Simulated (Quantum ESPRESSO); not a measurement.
```
MoNa2O4
1.0
    0.00000     4.47048     4.60595
    4.47048     0.00000     4.60595
    4.47048     4.47048     0.00000
Na Mo O
4 2 8
Direct
  0.62500   0.62500   0.62500
  0.12500   0.62500   0.62500
  0.62500   0.62500   0.12500
  0.62500   0.12500   0.62500
  0.00000   0.00000   0.00000
  0.25000   0.25000   0.25000
  0.36297   0.36297   0.36497
  0.34091   0.88503   0.88703
  0.36297   0.36297   0.90909
  0.88503   0.34091   0.88703
  0.90909   0.36497   0.36297
  0.88703   0.88703   0.88503
  0.36497   0.90909   0.36297
  0.88703   0.88703   0.34091
```
The cell was made here from a computed Materials Project entry: strained by +2 % along the cube axis and by -1 % across it, atoms relaxed (PBE without dispersion, pw.x of a modified build of Quantum ESPRESSO, symmetry kept). The parent is Na2MoO4 in Fd-3m; whether this form has been observed was not checked. Stability against distortions was not tested. The run has no spin polarisation.

A lattice sum over point charges, one formal value an element (Na +1, Mo +6, O -2), with no Sternheimer factor, costs far less than a self-consistent run. Taken along the main axis of each site's self-consistent tensor, it gives:

| site | V along that axis, point charges (a.u.) |
|---|---|
| Na (atoms 1, 2, 3, 4) | -0.009 |
| Mo (atoms 5, 6) | -0.004 |
| O (atoms 7, 8, 9, 10, 11, 12, …) | 0.283 |

Task: How do the values of the PAW reconstruction of the field gradient on a scalar-relativistic PBE ground state (Quantum ESPRESSO, JTH datasets) compare?

Result: 
```tsv
site	Vzz, PAW (a.u.)	PAW over point charges
Na	0.111	-13
Mo	-0.168	38
O	0.231	0.8
```
Along that axis the sign differs on Na.  Cores are frozen. Against all-electron runs on small test molecules, this scheme's |Vzz| missed by +6 % on Mo, −2 to +6 % on O. Na had no test against all-electron runs.
